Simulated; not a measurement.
Input:

Input:
```yaml
crystal:
  lattice:
    - [3.2951008822, 0.0, 0.0]
    - [0.0, 3.2951008822, 0.0]
    - [0.0, 0.0, 3.2951008822]
  atoms:
    - { symbol: Mo, position: [0.5, 0.5, 0.5] }
    - { symbol: Te, position: [0.0, 0.0, 0.0] }
kpoints:
  mp_grid: { grid: [9, 9, 9] }
  band_path:
    path:
      - [[0.0, 0.0, 0.0], [0.0, 0.5, 0.0], [0.5, 0.5, 0.0], [0.0, 0.0, 0.0], [0.5, 0.5, 0.5], [0.0, 0.5, 0.0]]  # Γ-X-M-Γ-R-X
      - [[0.5, 0.5, 0.5], [0.5, 0.5, 0.0]]  # R-M
    npoints: 12
basis: { xc_grid: 2 }
hamiltonian:
  xc: pbesol
  pseudopotentials: { paw: { folder: ./paw }, kind: paw_fr }
magnetization: { noncollinear: true, spin_orbit: true }
scf:
  n_extra_bands: 12
  convergence: { dr2_threshold: 0.0000000001 }
  occupations: { method: gaussian, width: 0.05 }
output: { eigenvalues: true }
```

Output (shortened):

```
Pseudopotentials: kind: paw_fr
Pseudopotential: Mo, paw, valence charge 14
Pseudopotential: Te, paw, valence charge 16
Functional definition: PBEsol
non-collinear run that drives no moment, with spin-orbit …
Crystal: 2 atoms, lattice volume = 35.777 Å³
Basis set: ecut = 420 eV, 739 PW (Γ), exchange–correlation on 48×48×48 points (8 copies of the dense FFT grid, shifted against one another)
Bands: 42, of which v1, the nominal top of the filled ones, is band 30 counted from 1 (29 counted from 0)
Symmetry: 48 space group operations + 48 with time reversal
k-points: 35 of 729
Projection manifold: j_resolved (fully-relativistic pseudo-atomic orbitals)
PAW frozen core: Mo, regenerated for the run's functional, and the local potential with it
PAW frozen core: Te, regenerated for the run's functional, and the local potential with it
Initial density: superposition of atomic densities (chi_scale 0.1, normalization cell, long waves kept (reshape's long-wave potential 0.00 eV rms))
Initial wavefunctions: pseudopotential atomic-orbital guess
Eigensolver: davidson
Functional: x = pbesol(κ = 0.804, μ = 0.12345679012345678), c = pbesol(β = 0.046)
SCF iter   1: F=—  HF=-11802.881742 eV  |F-HF|=—  |Δ(HF+E_count)|=         —  Δρ=6.18e-2  dr2=1.79e0  dr2_m=0.00e0 (ungated)  ethr=3.10e-3  |M|=0.00e0 ∫|m|=0.00e0 μB  |m|>n=0.0e0 m-floor=0.0e0 τ_xc=0.0e0  β_m=0.30  ⟨swp⟩=7.9  Hψ=3736  notcnv=0  defer=20
all-band conjugate gradients solve this SCF's bands
preconditioner: auto → none
SCF iter   2: F=—  HF=-11802.454261 eV  |F-HF|=—  |Δ(HF+E_count)|=   4.27e-1  Δρ=2.28e-2  dr2=1.93e-1  dr2_m=0.00e0 (ungated)  ethr=3.10e-3  |M|=0.00e0 ∫|m|=0.00e0 μB  |m|>n=0.0e0 m-floor=0.0e0 τ_xc=0.0e0  β_m=0.31  ⟨swp⟩=2.3  Hψ=1228  notcnv=0  defer=202
SCF iter   3: F=—  HF=-11802.407908 eV  |F-HF|=—  |Δ(HF+E_count)|=   4.64e-2  Δρ=1.49e-2  dr2=5.79e-2  dr2_m=0.00e0 (ungated)  ethr=6.42e-4  |M|=0.00e0 ∫|m|=0.00e0 μB  |m|>n=0.0e0 m-floor=0.0e0 τ_xc=0.0e0  β_m=0.43  ⟨swp⟩=2.3  Hψ=899  notcnv=0  defer=202
SCF iter   4: F=—  HF=-11802.393315 eV  |F-HF|=—  |Δ(HF+E_count)|=   1.46e-2  Δρ=3.54e-3  dr2=1.87e-3  dr2_m=0.00e0 (ungated)  ethr=1.93e-4  |M|=0.00e0 ∫|m|=0.00e0 μB  |m|>n=0.0e0 m-floor=0.0e0 τ_xc=0.0e0  β_m=0.59  ⟨swp⟩=2.1  Hψ=966  notcnv=0  defer=202
SCF iter   5: F=—  HF=-11802.393105 eV  |F-HF|=—  |Δ(HF+E_count)|=   2.10e-4  Δρ=4.99e-4  dr2=1.28e-4  dr2_m=0.00e0 (ungated)  ethr=6.25e-6  |M|=0.00e0 ∫|m|=0.00e0 μB  |m|>n=0.0e0 m-floor=0.0e0 τ_xc=0.0e0  β_m=0.68  ⟨swp⟩=2.0  Hψ=1151  notcnv=0  defer=202
SCF iter   6: F=—  HF=-11802.393083 eV  |F-HF|=—  |Δ(HF+E_count)|=   2.22e-5  Δρ=8.24e-5  dr2=2.73e-6  dr2_m=0.00e0 (ungated)  ethr=4.25e-7  |M|=0.00e0 ∫|m|=0.00e0 μB  |m|>n=0.0e0 m-floor=0.0e0 τ_xc=0.0e0  β_m=0.77  ⟨swp⟩=2.7  Hψ=1059  notcnv=0  defer=202
SCF iter   7: F=—  HF=-11802.393083 eV  |F-HF|=—  |Δ(HF+E_count)|=   7.93e-7  Δρ=5.18e-6  dr2=6.35e-9  dr2_m=0.00e0 (ungated)  ethr=9.09e-9  |M|=0.00e0 ∫|m|=0.00e0 μB  |m|>n=0.0e0 m-floor=0.0e0 τ_xc=0.0e0  β_m=0.78  ⟨swp⟩=2.1  Hψ=899  notcnv=0  defer=202
SCF iter   8: F=—  HF=-11802.393083 eV  |F-HF|=—  |Δ(HF+E_count)|=   2.75e-9  Δρ=7.02e-7  dr2=1.46e-10  dr2_m=0.00e0 (ungated)  ethr=2.12e-11  |M|=0.00e0 ∫|m|=0.00e0 μB  |m|>n=0.0e0 m-floor=0.0e0 τ_xc=0.0e0  β_m=0.88  ⟨swp⟩=2.7  Hψ=1265  notcnv=0  defer=202
SCF iter   9: F=-11802.393083 eV  HF=-11802.393083 eV  |F-HF|=1.82e-12  |Δ(HF+E_count)|=  3.64e-12  Δρ=6.79e-8  dr2=1.72e-12  dr2_m=0.00e0 (ungated)  ethr=1.00e-12  |M|=0.00e0 ∫|m|=0.00e0 μB  |m|>n=0.0e0 m-floor=0.0e0 τ_xc=0.0e0  ⟨swp⟩=9.0  Hψ=2688  notcnv=0
SCF 1 converged in 9 iterations: F = -11802.393083 eV  dr2 = 1.72e-12
NSCF: frozen V_eff on 74 k-points
SCF converged after 9 iterations
Magnetization: |M| = 0.0000 μB,  M = (+0.0000, +0.0000, +0.0000) μB
Absolute magnetization: 0.0000 μB (∫|m|)
  site 0: m = (+0.0000, +0.0000, +0.0000) μB, |m| = 0.0000 μB  (R = 1.18 Å)
  site 1: m = (+0.0000, +0.0000, +0.0000) μB, |m| = 0.0000 μB  (R = 1.18 Å)
Free energy (F): -11802.393083 eV
Harris-Foulkes:  -11802.393083 eV  (|F-HF|=1.82e-12)
Internal energy: -11802.390951 eV  (E = F + TS)
E sigma→0 (E₀):  -11802.392017 eV
Entropy (-TS):   -0.002132 eV (-1.066 meV/atom)
Fermi energy:    19.270748 eV
--- Per-component energies (eV) ---
  E_band       = -188.370780
  E_kinetic    = 599.548704
  E_local      = -1843.583344  (includes V_loc(G=0)·N_el)
  E_nonlocal   = 222.141490
  E_hartree    = 858.803752
  E_xc         = -298.285032
  E_vxc        = -323.337097  (∫ρ·V_xc dr)
  E_paw        = -7754.420877  (= ΣΔE_a)
  E_vpaw       = -560.748106  (= ΣTr[D̂ρ^β])
  E_aug_tail   = 0.000130  (compensation charges beyond the density's cutoff)
  E_ewald      = -3587.184427
  E_core_change = 0.588653  (= ΣΔE_core)
  E_smearing   = -0.002132  (= −TS)
  E_closure    = 0.000000  (closes the sum)
  Σ components = -11802.393083   (vs F -11802.393083, Δ=0.00e0)
  [band-id]    e_kinetic+e_local+e_nonlocal+2·e_hartree+e_vxc+e_vpaw+e_augmentation_tail = -188.370719   (vs E_band -188.370780, Δ=6.09e-5)
--- Band table (eV; the first three rows and the last of 35) ---
  k-point 0: bands = ["-41.4962", "-41.4962", "-19.2737", "-19.2737", "-19.2737", "-19.2737", "-17.8189", "-17.8189", "-17.8189", "-17.8189", "-17.7895", "-17.7895", "-17.3058", "-17.3058", "-14.7985", "-14.7985", "-14.7985", "-14.7985", "4.2631", "4.2631", "16.0424", "16.0424", "16.0424", "16.0424", "17.6113", "17.6113", "18.6998", "18.6998", "18.6998", "18.6998", "19.6615", "19.6615", "19.6615", "19.6615", "19.8126", "19.8126", "23.9075", "23.9075", "27.8872", "27.8872", "27.8872", "27.8872"]
  k-point 1: bands = ["-41.4947", "-41.4947", "-19.2740", "-19.2740", "-19.2732", "-19.2732", "-17.8208", "-17.8208", "-17.8192", "-17.8192", "-17.7915", "-17.7915", "-17.3054", "-17.3054", "-14.8137", "-14.8137", "-14.7941", "-14.7941", "4.4308", "4.4308", "15.4422", "15.4422", "16.1136", "16.1136", "17.3924", "17.3924", "18.0619", "18.0619", "18.4041", "18.4041", "19.7212", "19.7212", "20.2609", "20.2609", "20.5479", "20.5479", "24.6242", "24.6242", "27.2243", "27.2243", "28.4067", "28.4067"]
  k-point 2: bands = ["-41.4911", "-41.4911", "-19.2747", "-19.2747", "-19.2721", "-19.2721", "-17.8258", "-17.8258", "-17.8202", "-17.8202", "-17.7961", "-17.7961", "-17.3050", "-17.3050", "-14.8513", "-14.8513", "-14.7828", "-14.7828", "4.9089", "4.9089", "13.8837", "13.8837", "16.3057", "16.3057", "16.8272", "16.8272", "17.2619", "17.2619", "18.8062", "18.8062", "19.7571", "19.7571", "21.3709", "21.3709", "21.7993", "21.7993", "25.4833", "25.4833", "25.9870", "25.9870", "30.2711", "30.2711"]
  k-point 34: bands = ["-41.4614", "-41.4614", "-19.2703", "-19.2703", "-19.2693", "-19.2693", "-17.9425", "-17.9425", "-17.7950", "-17.7950", "-17.7945", "-17.7945", "-17.2818", "-17.2818", "-14.9147", "-14.9147", "-14.9117", "-14.9117", "8.8932", "8.8932", "12.1906", "12.1906", "12.5777", "12.5777", "12.9753", "12.9753", "20.2143", "20.2143", "20.4113", "20.4113", "20.5100", "20.5100", "22.0980", "22.0980", "22.1644", "22.1644", "24.0565", "24.0565", "24.3210", "24.3210", "24.4745", "24.4745"]
  band table: 42 of 42 bands, residual norms ≤ 1.0e-3 eV
```

Cost: around 18 core-seconds (rough) on shared cores.

Space group Pm-3m (CsCl type). The start of the workflow was typed in or built on a structure type; neither database checked (COD, Materials Project) lists it. Whether it is the stable phase at ambient conditions was not checked. The cell was relaxed with PBEsol under the symmetry of its start; of distortions, only those at the zone centre were tested. No spin polarisation was allowed. Its formation energy is positive at this level, so the cell may be metastable or incomplete.

Potentials: the earlier of the program's two PAW sets. The files were generated under PBE; for other functionals the program regenerates the frozen cores, and for LDA and PBEsol the local potential too.

The program is a plane-wave DFT code.
